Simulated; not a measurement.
Hf6O in space group P-31m (No. 162; Hf on 6k, O on 1a), PBEsol in a plane-wave PAW code, all energies at zero smearing, with the estimated change up to a 700 eV cutoff added, with one set of potentials and settings (totals compare only within such a set). Cell of 7 atoms (6 Hf, 1 O): -94156.868 eV.

```json
[
 {"element": "Hf", "reference phase": "P6_3/mmc, 2 atoms in the cell", "E (eV/atom)": "-15598.8041"},
 {"element": "O", "reference phase": "C2/m, 4 atoms in the cell, spin-polarised", "E (eV/atom)": "-558.3609"}
]
```

Formation energy per atom, worked out: (-94156.868 − 6×(-15598.8041) − 1×(-558.3609))/7 = -0.812 eV/atom (-78 kJ per mol of atoms), at 0 K, without zero-point energy or fitted corrections.

The start of the workflow was typed in or built on a structure type; neither database checked (COD, Materials Project) lists it. Whether it is the stable phase at ambient conditions was not checked. Symmetry was held in the PBEsol relaxation; its stability against distortions is not shown here. The run is not spin-polarised. The references are the lowest solids computed at this level, not always the standard phases (solids in place of the gases). Spin–orbit coupling is left out wherever it is not named.

Potentials: the earlier of the program's two PAW sets. The files were generated under PBE; for other functionals the program regenerates the frozen cores, and for LDA and PBEsol the local potential too.
